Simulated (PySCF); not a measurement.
A molecule has these computed properties:

```
Quantity                                                                                            Value
---------------------------------------------------------------------------------------------  ----------
dipole moment (PBE/def2-TZVP, PySCF; gas phase, geometry TPSSh-D3(BJ)/def2-SVP)                    0.00 D
dipole moment (PBE0/def2-TZVP, PySCF; gas phase, geometry TPSSh-D3(BJ)/def2-SVP)                   0.00 D
orbital gap (B3LYP/def2-TZVP, PySCF; gas phase, geometry PBE0-D3(BJ)/def2-SVP)                    8.96 eV
highest occupied level (PBE/def2-TZVP, PySCF; gas phase, geometry TPSSh-D3(BJ)/def2-SVP)         -8.66 eV
mean static polarisability (B3LYP/def2-TZVP, PySCF; gas phase, geometry PBE0-D3(BJ)/def2-SVP)  48.0 bohr³
dipole moment (B3LYP/def2-TZVP, PySCF; gas phase, geometry PBE0-D3(BJ)/def2-SVP)                   0.00 D
mean static polarisability (PBE/def2-TZVP, PySCF; gas phase, geometry TPSSh-D3(BJ)/def2-SVP)   51.2 bohr³
highest occupied level (B3LYP/def2-TZVP, PySCF; gas phase, geometry PBE0-D3(BJ)/def2-SVP)       -10.07 eV
orbital gap (PBE0/def2-TZVP, PySCF; gas phase, geometry TPSSh-D3(BJ)/def2-SVP)                    9.52 eV
```

**Question.** To which candidate do these values belong?
A) CH4F3MoNO (SMILES C[N]=[Mo]([OH])([F])([F])[F])
B) C3H3ClF2 (SMILES F[C@@H]1[C@H](F)[C@H]1Cl)
C) C2H4ClGa (SMILES C=[CH][GaH][Cl])
D) H2F4Ga2, a dimer of HGaF2 held by two bridging F atoms (SMILES of the two units, bridges not drawn: [F][GaH][F].[F][GaH][F])

**Answer.** D, H2F4Ga2 (SMILES [F][GaH][F].[F][GaH][F]). The others differ: C2H4ClGa (SMILES C=[CH][GaH][Cl]) has orbital gap 5.90 eV (B3LYP/def2-TZVP, PySCF; gas phase, geometry TPSSh-D3(BJ)/def2-SVP) and highest occupied level -8.02 eV (B3LYP/def2-TZVP, PySCF; gas phase, geometry TPSSh-D3(BJ)/def2-SVP); CH4F3MoNO (SMILES C[N]=[Mo]([OH])([F])([F])[F]) has orbital gap 5.81 eV (PBE0/def2-TZVP, PySCF; gas phase, geometry B3LYP-D3(BJ)/def2-SVP) and highest occupied level -7.57 eV (PBE/def2-TZVP, PySCF; gas phase, geometry B3LYP-D3(BJ)/def2-SVP); C3H3ClF2 (SMILES F[C@@H]1[C@H](F)[C@H]1Cl) has dipole moment 1.07 D (PBE/def2-TZVP, PySCF; gas phase, geometry PBE0-D3(BJ)/def2-SVP) and highest occupied level -6.79 eV (PBE/def2-TZVP, PySCF; gas phase, geometry PBE0-D3(BJ)/def2-SVP).
